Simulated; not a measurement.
BaScO$_{2}$F (P4/mmm), a vibration from a frozen displacement

Theory: DFT PBE, scalar-relativistic, plane waves, PAW. Settings: plane waves to 420 eV, k-mesh 6×6×6 (Γ-centred), Gaussian smearing 0.05 eV. Spin–orbit coupling is left out, which matters for the heavy elements here. No spin polarisation. Energies are free energies at this smearing, counted from the undisturbed cell; pressure is positive in compression.

Reference structure (as given, not relaxed at this level; it stands at -1.2 GPa, and it needn't be the usual structure):

```xyz
5
Lattice="4.2069 0.0000 0.0000 0.0000 4.2069 0.0000 0.0000 0.0000 4.2114" Properties=species:S:1:pos:R:3 pbc="T T T"
Ba    2.1035    2.1035    2.1057
Sc    0.0000    0.0000    0.0000
O     2.1035    0.0000    0.0000
O     0.0000    2.1035    0.0000
F     0.0000    0.0000    2.1057
```

Every O atom is moved by x along the Cartesian unit vector (0.707, -0.707, 0.000); the cell and all other atoms stay fixed. The cell's volume is 74.54 Å³; the moved atoms weigh 31.998 u together and the others 201.281 u. Some rows repeat others by symmetry and weren't run.

```
  x (Å)  ΔE (meV/cell) total force on the moved atoms along the move (eV/Å) pressure (GPa)
-0.5000        1054.35                                                5.6115         10.9636
-0.4375         741.20                                                4.4300          8.1100
-0.3750         497.83                                                3.3815          5.6288
-0.3125         315.41                                                2.4812          3.5293
-0.2500         184.47                                                1.7344          1.8155
-0.1250          39.62                                                0.6712         -0.4561
 0.0000           0.00                                                0.0000         -1.2069
 0.1250          39.62                                               -0.6712         -0.4561
 0.2500         184.47                                               -1.7344          1.8155
 0.3125         315.41                                               -2.4812          3.5293
 0.3750         497.83                                               -3.3815          5.6288
 0.4375         741.20                                               -4.4300          8.1100
 0.5000        1054.35                                               -5.6115         10.9636
```

**Question.** What frequency belongs to this motion?

**Answer.** The force constant is k = −dF/dx = 5.369 eV/Å², from the parabola through x = -0.1250, 0 and 0.1250. In every cell the moved atoms swing against the rest, so the mass is μ = m₁m₂/(m₁ + m₂) = 27.609 u, and ν̃ = 521.5 cm⁻¹ × √(|k|/μ) = 230 cm⁻¹, at this cell's pressure of -1.2 GPa. Steps this long are already anharmonic: the energies of the same points give k = 5.071 eV/Å², so the harmonic k is uncertain by that gap or more. The pattern needn't be a normal mode: ν̃² is then a weighted mean of the squared nonzero frequencies at the zone centre of this cell, taken without macroscopic field, so it lies between the lowest and the highest of them.

**Question.** How far does the harmonic law reach?

**Answer.** At x = -0.500 Å, kx²/2 = 671.19 meV against the computed 1054.35 meV (+57.1 %): the well stiffens in this direction at large amplitude.

**Question.** The pressure changes with x². What does that say about the frequency under compression?

**Answer.** With E = k(V)x²/2, k ∝ V^(−2γ) and x scaling with the cell as V^(1/3), P − P0 = −∂E/∂V = (2γ − 2/3) ΔE/V. At x = 0.1250 Å, V(P − P0) = 74.54 × 0.75084 / 160.2 eV = 349.30 meV and ΔE = 39.62 meV, so γ = 1/3 + V(P − P0)/(2ΔE) = 4.74. This is the Grüneisen parameter of the motion under uniform scaling of the cell: shrinking the cell evenly by 1 % in volume raises the frequency by about 4.74 %.

Run times: 7 of the runs behind this (PBE single point; inputs of 5 atoms) took 9.4 to 20 s of wall time each (median 19 s), on one thread (processor not recorded). The program was a development build.
